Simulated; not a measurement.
# Relaxation of Si7SnMo4

All numbers below come from DFT PBEsol, scalar-relativistic, plane waves, PAW. Settings: 420 eV cutoff, 8×8×4 k-mesh, Gaussian smearing of 0.10 eV, no spin polarisation.

What was changed: 1 of 8 Si sites taken by Sn, cell and atoms relaxed.

Command:

```bash
dft run input.yaml --threads 2 --pin off --max-ram 5120MiB --backend cpu --events-out ev --progress --plain --runs-dir out
```

Input:

```yaml
crystal:
  lattice:
    - [-3.2367358234, -3.2367358234, 0.0]
    - [3.2367358234, -3.2367358234, 0.0]
    - [0.0, 0.0, 7.9715441833]
  atoms:
    - { symbol: Si, position: [0.0, 0.5, 0.835806144] }
    - { symbol: Sn, position: [0.0, 0.0, 0.335806144] }
    - { symbol: Si, position: [0.5, 0.0, 0.835806144] }
    - { symbol: Si, position: [0.5, 0.5, 0.335806144] }
    - { symbol: Si, position: [0.0, 0.5, 0.164193856] }
    - { symbol: Si, position: [0.0, 0.0, 0.664193856] }
    - { symbol: Si, position: [0.5, 0.0, 0.164193856] }
    - { symbol: Si, position: [0.5, 0.5, 0.664193856] }
    - { symbol: Mo, position: [0.5, 0.5, 0.0] }
    - { symbol: Mo, position: [0.5, 0.0, 0.5] }
    - { symbol: Mo, position: [1.0, 0.0, 0.0] }
    - { symbol: Mo, position: [1.0, 0.5, 0.5] }
basis:
  ecutwfc: 420
kpoints:
  mp_grid: { grid: [8, 8, 4] }
hamiltonian:
  xc: pbesol
scf:
  occupations: { method: gaussian, width: 0.1 }
output:
  forces: true
  stress: true
  eigenvalues: true
relax:
  adjacent_minimum: "off"
  f_tol: 0.015
  max_steps: 60
  cell: { stress_tol: 0.15 }
```

F is the free energy. Steps run on the plane waves of an earlier cell, but the last one, and at times one on the way, on a freshly chosen basis, so a repeated geometry can differ a little in energy.

Steps:

```
step F − F(1) (eV) largest force component (eV/Å) V (Å³/atom) P (GPa)
   1         0.0000                           1.705       13.919     1.90
   2        -0.2218                           1.781       14.119    -0.93
   3        -0.3543                           0.204       14.054    -0.53
   4        -0.3629                           0.087       14.029     0.07
   5        -0.3636                           0.005       14.027     0.05
   6        -0.3640                           0.005       14.027     0.05
```

Relaxed structure:

```xyz
12
Lattice="-3.2370 -3.2370 0.0000 3.2370 -3.2370 0.0000 0.0000 0.0000 8.0319" Properties=species:S:1:pos:R:3 pbc="T T T"
Si    1.6185   -1.6185    6.6908
Sn    0.0000    0.0000    2.6694
Si   -1.6185   -1.6185    6.6908
Si    0.0000   -3.2370    2.7396
Si    1.6185   -1.6185    1.2100
Si    0.0000    0.0000    5.3945
Si   -1.6185   -1.6185    1.2100
Si    0.0000   -3.2370    5.3734
Mo    0.0000   -3.2370    0.0034
Mo   -1.6185   -1.6185    4.1214
Mo   -3.2370   -3.2370   -0.0653
Mo   -1.6185   -4.8556    4.1214
```

Symmetry: P4mm, No. 99, tetragonal system. The conventional cell has a = 4.578 Å, b = 4.578 Å, c = 8.032 Å, α = 90.00°, β = 90.00°, γ = 90.00°. Around Si (site symmetry 2mm) lie 5 Si at 2.55 to 2.64 Å and 5 Mo at 2.57 to 2.65 Å. Sn (site symmetry 4mm) is surrounded by 5 Mo at 2.71 to 2.73 Å and 5 Si at 2.71 to 2.73 Å. Si (site symmetry 4mm) has 5 Si at 2.63 to 2.75 Å and 5 Mo at 2.67 to 2.74 Å as nearest neighbours. Si (site symmetry 2mm) has 3 Si at 2.55 to 2.75 Å and 5 Mo at 2.59 to 2.91 Å and 2 Sn at 2.71 Å as nearest neighbours. Si (site symmetry 4mm) has 5 Mo at 2.57 to 2.62 Å and 4 Si at 2.63 Å and 1 Sn at 2.73 Å as nearest neighbours. Around Si (site symmetry 4mm) lie 5 Mo at 2.61 to 2.66 Å and 5 Si at 2.63 to 2.64 Å. Around Mo (site symmetry 4mm) lie 10 Si at 2.59 to 2.74 Å. Mo (site symmetry 2mm) is surrounded by 8 Si at 2.57 to 2.91 Å and 2 Sn at 2.71 Å.

The run converged. The run took 2.7 min on 2 threads of Arm Neoverse V1, on a shared host, peak memory 0.71 GiB.